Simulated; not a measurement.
Clean, relaxed (100) surface of Li, space group Fm-3m (No. 225) (top face towards +c; atoms held fixed, by place in the list: 1, 2):

```
CELL_PARAMETERS angstrom
3.05340 0.00000 0.00000
0.00000 3.05340 0.00000
0.00000 0.00000 23.47724
ATOMIC_POSITIONS crystal
Li 0.50000 0.50000 0.36205
Li 0.00000 0.00000 0.45402
Li 0.50000 0.50000 0.54964
Li 0.00000 0.00000 0.64185
```

All numbers below come from DFT PBEsol, scalar-relativistic, plane waves, PAW. Cutoff 420 eV; k points 9×9×1 on the computed 4-atom cell (Γ-centred); Gaussian smearing, width 0.10 eV; no spin polarisation. The cell repeats along c with a dipole correction in the vacuum.

B (atom) is adsorbed on the top face, one adsorbate per 9.3 Å², and relaxed from 3 starting sites (fractions of a and b). The adsorption energy is E(slab + adsorbate) − E(slab) − E(free adsorbate, spin-polarised where open-shell). Heights count from the highest slab atom after relaxation. Δφ is the top face's. Δp counts per cell along +c. Bonded neighbours lie within 1.25 times the sum of covalent radii (1.35 for H) and, on that scale, within 12 % of the closest. With the adsorbate the cell is lengthened along c to keep the vacuum.

```
                           start ends at E_ads (eV) height (Å) shortest contact  Δφ (eV)  Δp (e·Å)
        top (Li) at (0.00, 0.00) (0.00, 0.00), 1 bonded neighbour (Li)       -2.10        2.26       B–Li 2.26 Å    +2.07    -0.100
  bridge (Li-Li) at (0.00, 0.50) (0.00, 0.50), 2 bonded neighbours (Li)       -2.54        1.57       B–Li 2.19 Å    +1.99    -0.106
hollow (over Li) at (0.50, 0.50) (0.50, 0.50), 5 bonded neighbours (Li), largest slab move 0.8 Å       -3.88       -0.64       B–Li 2.23 Å    +0.72    -0.039
```

Among the sites tried, the lowest end comes from the hollow (over Li) at (0.50, 0.50) start; other sites may lie lower.

Each end is the local minimum or symmetric point that its start leads to. This isn't the usual crystal structure of Li. The slab is only 6.5 Å thick, so the energies aren't converged with thickness.

For at least one of the starts the bottom face's work function also shifts by over 0.1 eV: the slab is too thin to screen the adsorbate, so the work functions aren't converged with thickness.

The adsorbed runs have no spin polarisation, so weakly bound open-shell ends lie too high.

Wall-clock times, where recorded: PBEsol cell relaxation, 2.4 s on 2 threads of Arm Neoverse V2; PBEsol relaxation (4 runs, 4 to 5 atoms), 8 to 41 s each on one thread (processor not recorded); PBEsol single point, 2.8 min on one thread (processor not recorded). Each time covers all that its run computed. Some hosts were shared with other jobs. The program was a development build.
